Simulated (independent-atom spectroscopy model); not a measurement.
X-ray reflectivity of La / AlAs / SiC

Simulated: specular X-ray reflectivity by Parratt recursion with Névot-Croce roughness and Henke factors; no beam divergence or background; θ is the grazing angle of incidence, not 2θ. Photon energy 8047.8 eV; layers from the top.

| layer | density (g/cm³) | thickness (nm) | roughness of its top (nm) |
| --- | --- | --- | --- |
| La | 6.08 | 3.65 | 0.19 |
| AlAs | 3.71 | 14.7 | 0.28 |
| SiC | 3.21 | substrate | 0.85 |

```csv
θ (°),log₁₀ R
0.1,-0.05
0.15,-0.08
0.2,-0.11
0.25,-0.20
0.3,-0.82
0.35,-1.15
0.4,-1.34
0.45,-1.50
0.5,-1.66
0.55,-1.81
0.6,-1.94
0.65,-2.07
0.7,-2.20
0.75,-2.35
0.8,-2.49
0.85,-2.63
0.9,-2.77
0.95,-2.92
1,-3.09
1.05,-3.26
1.1,-3.43
1.15,-3.59
1.2,-3.76
1.25,-3.90
1.3,-3.99
1.35,-4.04
1.4,-4.05
1.45,-4.05
1.5,-4.03
1.55,-4.01
1.6,-4.00
1.65,-4.00
1.7,-4.02
1.75,-4.04
1.8,-4.06
1.85,-4.11
1.9,-4.16
1.95,-4.22
2,-4.29
2.05,-4.36
```

The reflectivity stays below one half from 0.3° on. Away from its ends the grid shows 1 minimum deeper than 0.02 in log₁₀ R, and log₁₀ R is -4.4 at 2.05°.
